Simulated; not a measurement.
AgI (wurtzite, P6_3mc) at seven volumes, DFT-LDA with PAW potentials. Shape and atoms were free to relax, but changed only at the smallest volume; the other cells keep the c/a ratio and fractional positions of the equilibrium cell. One pressure is withheld.

```json
[
 {"V (Å³/atom)": "29.094", "P (GPa)": "4.95", "gap on the k-mesh (eV)": "1.10"},
 {"V (Å³/atom)": "30.053", "P (GPa)": "?", "gap on the k-mesh (eV)": "1.11"},
 {"V (Å³/atom)": "31.012", "P (GPa)": "1.36", "gap on the k-mesh (eV)": "1.10"},
 {"V (Å³/atom)": "31.971", "P (GPa)": "0.00", "gap on the k-mesh (eV)": "1.09"},
 {"V (Å³/atom)": "32.930", "P (GPa)": "-1.12", "gap on the k-mesh (eV)": "1.09"},
 {"V (Å³/atom)": "33.889", "P (GPa)": "-2.05", "gap on the k-mesh (eV)": "1.08"},
 {"V (Å³/atom)": "34.848", "P (GPa)": "-2.82", "gap on the k-mesh (eV)": "1.08"}
]
```

Problem. Fit the shown pressures and predict the withheld one.

Solution. P = (3/2)B₀(x^(7/2) − x^(5/2))[1 + (3/4)(B′ − 4)(x − 1)] with x = (V₀/V)^(2/3). Least squares on the six rows gives V₀ = 31.974 Å³/atom, B₀ = 41.0 GPa, B′ = 5.21. At V = 30.053, x = 1.0422 and P = 2.99 GPa. The run itself gave 3.01 GPa.

The LDA relaxation kept the symmetry of its start; of distortions, only those at the zone centre were tested. No spin polarisation was allowed. Scalar-relativistic: spin–orbit coupling is off unless named, which matters more the heavier the elements.

Potentials: the later of the program's two PAW sets.
